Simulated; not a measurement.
SiSe₂ (SiS2 type, space group Ibam)

```xyz
6
Lattice="-3.3074 5.6346 2.9663 3.3074 -5.6346 2.9663 3.3074 5.6346 -2.9663" Properties=species:S:1:pos:R:3 pbc="T T T"
Se     2.0562     4.3967     0.0000
Se    -2.0562     4.3967     2.9663
Se     5.3636     1.2379     0.0000
Se     1.2513     1.2379     2.9663
Si     0.0000     0.0000     1.4831
Si     0.0000     0.0000     4.4494
```

In each cell atom 4 (Se, nearest neighbour Si at 2.302 Å; its periodic images, 5.9 Å or more away, move with it) moves by s·(1.000, 0.000, 0.000) (along Cartesian x), the rest being held.

All values below come from PBE (plane waves to 420 eV, PAW, scalar-relativistic). k mesh 6×6×6 (Γ-centred), Fermi-Dirac smearing 0.05 eV. Energies are smeared free energies. SiSe2 was relaxed with its symmetry unable to fall. SiSe2 does crystallise in this chain structure, but PBE without a dispersion correction leaves the chains too far apart, so this cell is larger than the measured one. The zero of ΔE is the undisplaced structure.

```
s (Å)   ΔE (meV/cell)
------  -------------
-0.230          223.0
-0.184          142.0
-0.138           79.4
-0.092       withheld
-0.046            8.7
0.000             0.0
0.046             8.4
0.092            33.3
0.138            73.9
0.184           129.3
0.230           198.7
```

Problem. Fit a polynomial form (powers 2, 3, 4) to the given rows and predict ΔE at s = -0.092.

Solution. Least squares on the 10 given rows: ΔE = (4044)·s² + (-1005)·s³ + (-1109)·s⁴, in meV/cell with s in Å; root-mean-square residual 0.08 meV/cell. At -0.092 the fit gives 34.9 meV/cell; the calculation gives 35.0 meV/cell, so the interpolation is off by -0.1 (-0.3 %). The quadratic term alone would give 34.2 meV/cell.

(For displaced atoms, the force is minus the slope of the energy, and its curvature is a force constant, which sets phonon frequencies.)
